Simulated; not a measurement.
## ¹³⁵Ba NMR of the central transition in Ba3AlS4Br

Cell: a structure deposited in the COD whose atoms were relaxed with PBE, the cell held.

Space group Pnma (No. 62); a = 12.3743, b = 9.5728, c = 8.4609 Å.

| site | Wyckoff | site symmetry | x | y | z |
| --- | --- | --- | --- | --- | --- |
| Ba1 | 4c | .m. | 0.0252 | 0.2500 | 0.4158 |
| Ba5 | 8d | 1 | 0.8363 | 0.9788 | 0.0902 |
| Al | 4c | .m. | 0.8941 | 0.2500 | 0.8105 |
| S17 | 8d | 1 | 0.0720 | 0.9500 | 0.3125 |
| S25 | 4c | .m. | 0.2160 | 0.2500 | 0.6375 |
| S29 | 4c | .m. | 0.9920 | 0.2500 | 0.0349 |
| Br | 4c | .m. | 0.2674 | 0.2500 | 0.1690 |

One atom of each set is listed.

The numbers come from a DFT calculation (PBE, plane waves and PAW, scalar-relativistic, 420 eV cutoff, Γ-centred 3×3×4 k-points, Fermi–Dirac smearing 0.02 eV).

¹³⁵Ba has I = 3/2 and Q = 153.0 mb (Pyykkö 2018); at 9.4 T its Larmor frequency is ν₀ = 40.0 MHz (from the bare nuclear moment; shielding lowers the observed one by a per cent or two). Only the quadrupole interaction is simulated: positions count from each site's isotropic chemical shift, and shift anisotropy, dipolar and J coupling are left out.

**Question.** Give C_Q, η, the quadrupolar product P_Q = |C_Q|(1 + η²/3)^½, the second-order isotropic shift and the breadth of the pattern (static powder) for each Ba site.

**Answer.** 

| site | first shell | C_Q (MHz) | η | P_Q (MHz) | δ_QIS (ppm) | breadth (kHz) |
| --- | --- | --- | --- | --- | --- | --- |
| Ba1 | 6 S at 3.02–3.25 Å, 2 Br at 3.27–3.65 Å | 18.0 | 0.38 | 18.4 | -5290 | 1408 |
| Ba5 | 7 S at 3.23–3.65 Å, 2 Br at 3.36–3.41 Å; also 1 Al at 3.58 Å | 20.0 | 0.43 | 20.6 | -6609 | 1801 |

δ_QIS = −(ν_Q²/30ν₀²)[I(I+1) − 3/4](1 + η²/3) × 10⁶ ppm with ν_Q = 3|C_Q|/[2I(2I−1)]; it falls as 1/B₀² in ppm, and the breadth as 1/B₀ in kHz.

With ν_Q/ν₀ up to 0.25, terms beyond second order are no longer negligible.

Without spin–orbit coupling (the program notes it for Ba) the gradients can shift by some per cent, and by up to a factor of two, as the program warns.

Run time: the run behind this (36 atoms in its input) took 9.7 min of wall time on one thread of Arm Neoverse V2. The command was `dft run input.yaml --threads 1 --pin off --max-ram 3072MiB --backend cpu --events-out ev --progress --plain --runs-dir out`. The host was shared, and the program was a development build.
